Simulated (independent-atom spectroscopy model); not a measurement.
## Neutron scattering length density of Sc₄C₃

Material: Sc₄C₃, density 3.819 g/cm³ (from a DFT-relaxed cell). Computed from tabulated neutron scattering lengths and cross sections; absorption goes as the wavelength, and magnetic scattering is left out.

Input settings:

```yaml
task: "neutron"
elements: ["Sc", "C"]
counts: [4, 3]
density: 3.819   # g/cm^3
wavelength: 1.0   # A
hydrogen: "none present"
```

Wavelength 1 Å.

```
Scattering length density                                : 7.28 × 10⁻⁶ Å⁻²
Critical q                                               : 0.0191 Å⁻¹
Absorption coefficient                                   : 0.652 cm⁻¹
Incoherent coefficient                                   : 0.192 cm⁻¹
N × coherent cross section (no crystal structure)        : 0.987 cm⁻¹
1/e length, absorption and incoherent                    : 11.9 mm
X-ray scattering length density at Cu Kα (rₑNΣf₁, Henke) : 31.1 × 10⁻⁶ Å⁻²
```
